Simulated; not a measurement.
Theory: DFT PBE, scalar-relativistic, plane waves, PAW. Plane waves to 420 eV, an 8×8×8 mesh through Γ for the 12-atom cell and 0.10 eV Gaussian smearing; collinear spin.

Formation energies are uncorrected and refer to the elements' standard structures at the same level (O₂ as a molecule).

Problem. Suggest a trial structure for an orthorhombic metal with formula TiV3O8, with a formation energy near −2.49 eV/atom, about 10 Å³ per atom and a net moment near 0.2 μB per atom, in a cell of 12 atoms.

Solution. TiV3O8, space group Cmmm (No. 65). Ti has 6 O at 1.96–2.00 Å and 2 V at 2.87 Å; V on a site of symmetry mm2 has 6 O at 1.92–1.95 Å and 2 V at 2.80–2.94 Å; around V on a site of symmetry mmm lie 6 O at 1.91–1.95 Å and 2 Ti at 2.87 Å; around O on a site of symmetry m2m lie 3 V at 1.92–1.95 Å; 2 more sites not described.

```xyz
12
Lattice="3.2428 -3.2601 0.0000 3.2428 3.2601 0.0000 0.0000 0.0000 5.7487" Properties=species:S:1:pos:R:3 pbc="T T T"
Ti    0.0000    0.0000    2.8744
V     3.2428    0.0000    4.3466
V     3.2428    0.0000    1.4021
V     0.0000    0.0000    0.0000
O     3.2428    1.3117    0.0000
O     3.2428    1.2561    2.8744
O     5.1918    0.0000    4.3470
O     5.1918    0.0000    1.4018
O     1.2938    0.0000    4.3470
O     1.2938    0.0000    1.4018
O     3.2428   -1.3117    0.0000
O     3.2428   -1.2561    2.8744
```

* Volume per atom: 10.13 Å³
* Density: 4.49 g/cm³
* Formation energy: −2.49 eV/atom
* Gap on the 8×8×8 mesh of the 12-atom cell: 0 eV (a metal)
* Net moment per atom: 0.25 μB
* Moment by site: Ti 0.1; V 0.8 (×3) μB

The structure comes from a generated guess, relaxed at this level; another structure or a mixture of phases may lie lower. The answer needn't be unique; the calculation gave this one.

In such compounds of Ti and V a zero gap at this level may well be an artefact, since no Hubbard U is applied. The magnetic state reached may not be the lowest. Symmetry constrained the relaxation, so the result can be a saddle point. Site moments count only spheres around the atoms; the net moment includes the space between them.

Wall times with 12 atoms in the input, where recorded: PBE single point, 28 s; PBE cell relaxation (2 runs), 2.1 to 5.7 min each. They ran on 4 threads of Intel Xeon at 2.5 GHz (Skylake/Cascade Lake). Launch command: `dft run input.yaml --threads 4 --pin off --max-ram 8192MiB --backend cpu --events-out ev --progress --plain --runs-dir out`. This isn't a like-for-like benchmark. The hosts were shared with other jobs. The program was a development build.
